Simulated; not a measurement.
A run. Input:

Input:
```yaml
crystal:
  lattice:
    - [3.9105147143, 0.0, 0.0]
    - [0.0, 3.9105147143, 0.0]
    - [0.0, 0.0, 3.9105147143]
  atoms:
    - { symbol: Sr, position: [0.5, 0.5, 0.5] }
    - { symbol: Ru, position: [0.0, 0.0, 0.0] }
    - { symbol: O, position: [0.5, 0.0, 0.0] }
    - { symbol: O, position: [0.0, 0.5, 0.0] }
    - { symbol: O, position: [0.0, 0.0, 0.5] }
kpoints:
  mp_grid: { grid: [18, 18, 18] }
hamiltonian:
  xc: pbesol
  pseudopotentials: { kind: paw }
magnetization: { spin_polarized: true }
scf:
  occupations: { method: fermi_dirac, width: 0.1 }
elastic: { mode: relaxed_ion, stencil: two_point, amplitude: 0.005, f_tol: 0.0005 }
```

Output (shortened):

```
Pseudopotential: Sr, paw, valence charge 10
Pseudopotential: Ru, paw, valence charge 16
Pseudopotential: O, paw, valence charge 6
Functional definition: PBEsol
a single point of the input's cell can leave the moments in the input for a lower state (scf.lower_state_search) …
Crystal: 5 atoms, lattice volume = 59.800 Å³
Basis set: ecut = 420 eV, 1189 PW (Γ), exchange–correlation on 54×54×54 points (8 copies of the dense FFT grid, shifted against one another)
Bands: 28, of which v1, the nominal top of the filled ones, is band 22 counted from 1 (21 counted from 0)
Symmetry: 48 space group operations
Space group: Pm-3m (ITA 221), of the structure as read, at distance tolerance 3.9e-5 Å
k-points: 220 of 5832
SCF 1 converged in 10 iterations: F = -10992.851974 eV  dr2 = 4.06e-8
a single point of the input's cell can leave the moments in the input for a lower state (scf.lower_state_search) …
Crystal: 5 atoms, lattice volume = 59.800 Å³
Stability of the state it starts from, as read at its close in the collinear treatment …
This step starts from the density that it was given
SCF 2 converged in 10 iterations: F = -10992.851974 eV  dr2 = 8.60e-14
Crystal: 5 atoms, lattice volume = 59.501 Å³
Symmetry: 16 space group operations
k-points: 550 of 5832
spin=Collinear: Kerker preconditioning applied to the charge; magnetization (m = ρ↑ − ρ↓) channel mixes plain (no charge-response kernel on spin).
SCF 3 converged in 16 iterations: F = -10992.851345 eV  dr2 = 1.53e-14
Crystal: 5 atoms, lattice volume = 60.099 Å³
spin=Collinear: Kerker preconditioning applied to the charge; magnetization (m = ρ↑ − ρ↓) channel mixes plain (no charge-response kernel on spin).
SCF 4 converged in 16 iterations: F = -10992.849893 eV  dr2 = 3.79e-15
Crystal: 5 atoms, lattice volume = 59.800 Å³
Symmetry: 8 space group operations
k-points: 910 of 5832
spin=Collinear: Kerker preconditioning applied to the charge; magnetization (m = ρ↑ − ρ↓) channel mixes plain (no charge-response kernel on spin).
SCF 5 converged in 14 iterations: F = -10992.851657 eV  dr2 = 9.52e-14
Crystal: 5 atoms, lattice volume = 59.800 Å³
spin=Collinear: Kerker preconditioning applied to the charge; magnetization (m = ρ↑ − ρ↓) channel mixes plain (no charge-response kernel on spin).
SCF 6 converged in 11 iterations: F = -10992.851657 eV  dr2 = 4.11e-14
SCF converged after 10 iterations
Magnetization: 1.2384 μB (22.6192 up, 21.3808 down)
Absolute magnetization: 1.2499 μB (∫|ρ↑−ρ↓|, with the PAW one-centre terms)
Spin contamination: 0.0020 ħ² per cell (⟨S²⟩ above its minimum at these occupations)
Per-site moments (μB) at R_I (Å): [(0.005246942715962142, 1.1406249823696633), (0.6458352914937554, 0.806543659824375), (0.10811683370544309, 0.806543659824375), (0.10811683370544328, 0.806543659824375), (0.10811683370544305, 0.806543659824375)]
Free energy (F): -10992.851974 eV
Harris-Foulkes:  -10992.851974 eV  (|F-HF|=1.82e-12)
Internal energy: -10992.743156 eV  (E = F + TS)
E sigma→0 (E₀):  -10992.797565 eV
Entropy (-TS):   -0.108818 eV (-21.764 meV/atom)
Fermi energy:    13.088483 eV
--- Per-component energies (eV) ---
  E_band       = -213.461154
  E_kinetic    = 1281.862676
  E_local      = -3408.084256  (includes V_loc(G=0)·N_el)
  E_nonlocal   = 694.039796
  E_hartree    = 1134.284815
  E_xc         = -579.142625
  E_vxc        = -680.083123  (∫ρ·V_xc dr)
  E_paw        = -6500.353015  (= ΣΔE_a)
  E_vpaw       = -369.773083  (= ΣTr[D̂ρ^β])
  E_aug_tail   = 0.007197  (compensation charges beyond the density's cutoff)
  E_ewald      = -3615.851251
  E_core_change = 0.493507  (= ΣΔE_core)
  E_smearing   = -0.108818  (= −TS)
  E_closure    = 0.000000  (closes the sum)
  Σ components = -10992.851974   (vs F -10992.851974, Δ=0.00e0)
--- Forces (eV/Å), atoms counted from 1 ---
  atom   1  Sr     0.00000000     0.00000000     0.00000000
  atom   2  Ru     0.00000000     0.00000000     0.00000000
  atom   3  O      0.00000000     0.00000000     0.00000000
  atom   4  O      0.00000000     0.00000000     0.00000000
  atom   5  O      0.00000000     0.00000000     0.00000000
  max |Σ_I F_I| component: 0.0 eV/Å
--- Stress (GPa, compression-positive) ---
       -0.401404       0.000000       0.000000
        0.000000      -0.401404       0.000000
        0.000000       0.000000      -0.401404
  P = ⅓ Tr σ = -0.4014 GPa (-4.014 kbar)
--- Band table (eV; the first three rows and the last of 440) ---
  k-point 0 ↑: bands = ["-61.4192", "-31.4661", "-31.4661", "-31.4661", "-21.3220", "-6.7082", "-5.8300", "-5.8300", "-3.3452", "-3.3452", "-3.3452", "7.8220", "7.8220", "7.8220", "9.6864", "9.6864", "9.6864", "9.9343", "9.9343", "9.9343", "10.2877", …
  k-point 1 ↑: bands = ["-61.4192", "-31.4668", "-31.4661", "-31.4661", "-21.3213", "-6.7055", "-5.8289", "-5.8273", "-3.3437", "-3.3437", "-3.3291", "7.7292", "7.8148", "7.8148", "9.4251", "9.4251", "9.6593", "9.9369", "10.0531", "10.0531", "10.1267", …
  k-point 2 ↑: bands = ["-61.4192", "-31.4686", "-31.4660", "-31.4660", "-21.3191", "-6.7010", "-5.8258", "-5.8143", "-3.3395", "-3.3395", "-3.2835", "7.4596", "7.7938", "7.7938", "9.0747", "9.0747", "9.5834", "9.7804", "9.9444", "10.0725", "10.0725", …
  k-point 219 ↓: bands = ["-60.7753", "-30.8216", "-30.8216", "-30.8216", "-21.2545", "-5.1250", "-5.1250", "-5.1250", "-3.6182", "-3.6182", "-3.6182", "5.0144", "5.0144", "5.4808", "6.6314", "6.6314", "6.6314", "11.1401", "11.1401", "11.1401", "14.1986", …
--- Elastic constants: 2 strain directions × 2 members + reference (group order 48) ---
  dense FFT box of the reference and of every strained cell: 27×27×27
  strains applied: 11, 23; error gains: componentwise 1.00 (the most a stress slope's error grows in a printed constant), spectral 1.73 (1 for all six strains …
  C = ∂σ_k/∂η_j (tension-positive GPa; Voigt order 11 22 33 23 13 12):
       290.327    125.400    125.400      0.000      0.000      0.000
       125.400    290.327    125.400      0.000      0.000      0.000
       125.400    125.400    290.327      0.000      0.000      0.000
         0.000      0.000      0.000     69.152      0.000      0.000
         0.000      0.000      0.000      0.000     69.152      0.000
         0.000      0.000      0.000      0.000      0.000     69.152
  reference stress σ⁰ (GPa):      0.401      0.401      0.401      0.000      0.000      0.000
  moduli (Voigt/Reuss/Hill, GPa): K = 180.38/180.38/180.38   G = 74.48/73.93/74.20   E = 195.76   ν = 0.319
  mechanically stable: yes (min eigenvalue of sym C = 69.15 GPa)
  strain η (Voigt 11):  stress-route row diagonal C_11 = 290.33 GPa, energy-path curvature d²(F+E_count+ΔE)/dδ²/Ω₀ = 290.71 GPa
         δ    σ_11 (GPa)             F (eV)   n_scf  n_hpsi   n_pw
    -5.000e-3      -1.0763      -10992.8513447      16  974482   1189   relax 0 steps, max|allowed force component| 0.0 eV/Å
     5.000e-3       1.8270      -10992.8498931      16  966089   1201   relax 0 steps, max|allowed force component| 0.0 eV/Å
  strain η (Voigt 23):  stress-route row diagonal C_44 = 69.15 GPa, energy-path curvature d²(F+E_count+ΔE)/dδ²/Ω₀ = 69.06 GPa
         δ    σ_23 (GPa)             F (eV)   n_scf  n_hpsi   n_pw
    -5.000e-3      -0.3458      -10992.8516568      14  1539471   1197   relax 0 steps, max|allowed force component| 0.0 eV/Å
     5.000e-3       0.3458      -10992.8516568      11  1201477   1197   relax 0 steps, max|allowed force component| 0.0 eV/Å
```

Cost: about 18 core-minutes (a rough figure) on shared cores.

The workflow started from a Materials Project entry (that database holds measured and hypothetical structures alike); the Crystallography Open Database copy checked does not list it. COD files the formula under space group No. 62, so this cell is another polymorph or a model. Whether it is the stable phase at ambient conditions was not checked. The PBEsol relaxation kept the symmetry of its start; its stability against distortions is not shown here. The run started spin-polarised, from site moments left out of the input above. Spin order of the final state: ferromagnetic, chosen from 4 collinear starts compared on coarse meshes (ties went to the first, and starts can fall back to one state), not a proven ground state. No Hubbard U is applied. As this level gives no gap, shear constants depend on the k-mesh and smearing (Fermi–Dirac, 0.1 eV here). On the denser mesh and wider smearing of the elastic run this cell carries a stress of 0.4 GPa. Spin–orbit coupling is left out wherever it is not named.

Potentials: the later of the program's two PAW sets.

The program is a plane-wave DFT code.
